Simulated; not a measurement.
## Polymorphs of KHfO2

Computed with DFT PBE, scalar-relativistic, plane waves, PAW. All cells share a 420 eV cutoff and Γ-centred k meshes spaced at most about 0.3 Å⁻¹ (about 0.25 or finer for metals, 2π included). No spin polarisation.

Formation energies are uncorrected and refer to the elements' standard structures at the same level (O₂ as a molecule).

Temperature and zero-point effects are left out. The comparison covers the computed candidates alone. For metals, differences of a few meV/atom aren't resolved. Spin–orbit coupling, which can matter for Hf, is left out. In Pmmm, P4/mmm at 16.6 Å³/atom, P4/mmm at 13.0 Å³/atom, P4/mmm at 12.3 Å³/atom, P-6m2 and others an odd number of electrons in the primitive cell allows no gap without spin; a larger cell or a magnetic state could open one. A magnetic state wasn't ruled out in cells without spin, among them Pmmm, P4/mmm at 16.6 Å³/atom, P4/mmm at 13.0 Å³/atom, P4/mmm at 12.3 Å³/atom, P-6m2 and others.

Invented guesses were relaxed alike, and ends that match in structure were merged. ΔE counts from the first row. Coordination counts O atoms around Hf and K (those within 1.25 times the shortest such distance or 1.15 times the sum of covalent radii; the shortest distance is added where it is long for a bond). The ends were matched against large subsets of the Crystallography Open Database and the Materials Project, so a missing match doesn't prove that a structure is unreported.

```tsv
#	reached from	type and space group	atoms	Å³/atom	coordination	ΔE (meV/atom)	gap on mesh (eV)	in databases
1	RbAgO2 type (Pmmm)	Pmmm (No. 47)	4	17.1	K 8, Hf 4	0	0.00	no match
2	BaAgO2 type (P4/mmm)	P4/mmm (No. 123)	4	16.6	K 8, Hf 4	31	0.00	no match
3	3-, 6-connected net, guests in its cages, changed on relaxing	Cmcm (No. 63)	8	29.0	K 4, Hf 4	118	0.00	no match
4	LiNbS2 type (P6_3/mmc)	P6_3/mmc (No. 194)	8	14.2	K 6, Hf 6	124	0.00	no match
5	FeNiPt2 type (P4/mmm)	P4/mmm (No. 123)	4	13.0	K 8, Hf 8	374	0.00	no match
6	FeCuPt2 type (P4/mmm)	P4/mmm (No. 123)	4	12.3	K 8, Hf 8	998	0.00	no match
7	random cell	P-6m2 (No. 187)	4	23.0	K 3, Hf 3	1753	0.00	no match
8	random cell	P6/mmm (No. 191)	4	22.3	K 6, Hf 12 from 3.9 Å	3907	0.00	no match
```

The lowest: Space group Pmmm (No. 47), orthorhombic, a = 3.102 Å, b = 3.491 Å, c = 6.306 Å. K is surrounded by 8 O at 2.94 Å, 2 K at 3.10 Å, 2 K at 3.49 Å and 4 Hf at 3.60 Å; Hf is surrounded by 4 O at 2.07 Å, 2 Hf at 3.10 Å, 2 Hf at 3.49 Å and 4 K at 3.60 Å; O has 2 Hf at 2.07 Å, 1 O at 2.74 Å and 4 K at 2.94 Å. Its energy over the elements is −2.36 eV/atom. Whether it is stable depends on the other phases of the system, which aren't compared here. An observed structure of this formula, if there is one, may be missing.

Space group Pmmm (No. 47). a = 3.102 Å, b = 3.491 Å, c = 6.306 Å, α = 90.00°, β = 90.00°, γ = 90.00°
```csv
atom,site,symmetry,x,y,z
K,1h,mmm,0.5000,0.5000,0.5000
Hf,1b,mmm,0.5000,0.0000,0.0000
O,2q,mm2,0.0000,0.0000,0.2175
```

The second: Space group P4/mmm (No. 123), tetragonal, a = 4.149 Å, c = 3.858 Å. K is surrounded by 8 O at 2.83 Å and 8 Hf at 3.51 Å; Hf has 4 O at 2.07 Å and 8 K at 3.51 Å; around O lie 2 Hf at 2.07 Å and 4 K at 2.83 Å. Counting O atoms around Hf and K, the first and the second both have K 8, Hf 4. Cells relaxed within their symmetry can be saddle points. Some candidate types were left out of the draw beforehand, so a known form may be missing.
